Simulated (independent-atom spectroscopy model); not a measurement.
Simulated survey. Each area is atoms × Dirac-Hartree-Slater cross section × dipole angular factor (unpolarised light) × TPP-2M mean free path, with flat transmission and tabulated elemental binding energies, so there are no chemical shifts. The TPP-2M gap parameter is set to 0, which shortens the paths if the solid is an insulator. Listed are full shells bound by more than 14 eV, with kinetic energy above 150 eV and area above 1 % of the strongest (a doublet is listed only if both partners pass the cuts on binding and kinetic energy, and then whole if its stronger partner passes 1 %); Auger lines and the 2s levels of N, O and F are left out, and shallow levels are bands in real solids. Conditions: photon energy 1486.7 eV, 45° between source and analyser; density 4.956 g/cm³.

**Question.** Every element of the compound shows at least one peak. Which elements are present, and in what ratio?

```
binding energy (eV)  relative intensity
               22.7                 1.1
               27.0                 3.4
               64.5                 7.6
               69.0                34.5
               70.0                23.6
               77.5                20.5
               79.8                14.2
               83.1                 3.1
               99.9                71.8
              104.0                56.3
              127.0                 3.0
              161.3                15.3
              172.4                 7.5
              182.0                59.5
              189.0                30.8
              232.3                 5.9
              257.0                25.0
              358.8                69.6
              378.2                47.7
              576.6                29.0
              680.2                 9.3
              726.6               100.0
              740.5                68.4
              802.2                 7.0
             1003.0                34.5
             1071.0                14.6
             1211.0                 7.1
```

In this model the signal per atom, relative to the largest, is 1.00 for the peak at 726.6, 0.198 for the peak at 182.0, 0.718 for the peak at 99.9.

**Answer.** CsHgBr₃. Assignments: 22.7 Cs 5s, 27.0 Br 4s, 64.5 Hg 5p3/2, 69.0 Br 3d5/2, 70.0 Br 3d3/2, 77.5 Cs 4d5/2, 79.8 Cs 4d3/2, 83.1 Hg 5p1/2, 99.9 Hg 4f7/2, 104.0 Hg 4f5/2, 127.0 Hg 5s, 161.3 Cs 4p3/2, 172.4 Cs 4p1/2, 182.0 Br 3p3/2, 189.0 Br 3p1/2, 232.3 Cs 4s, 257.0 Br 3s, 358.8 Hg 4d5/2, 378.2 Hg 4d3/2, 576.6 Hg 4p3/2, 680.2 Hg 4p1/2, 726.6 Cs 3d5/2, 740.5 Cs 3d3/2, 802.2 Hg 4s, 1003.0 Cs 3p3/2, 1071.0 Cs 3p1/2, 1211.0 Cs 3s. Intensity over signal per atom gives Cs 100.0/1.00 ≈ 100, Br 59.5/0.198 ≈ 300, Hg 71.8/0.718 ≈ 100, in the ratio 1 : 3 : 1.
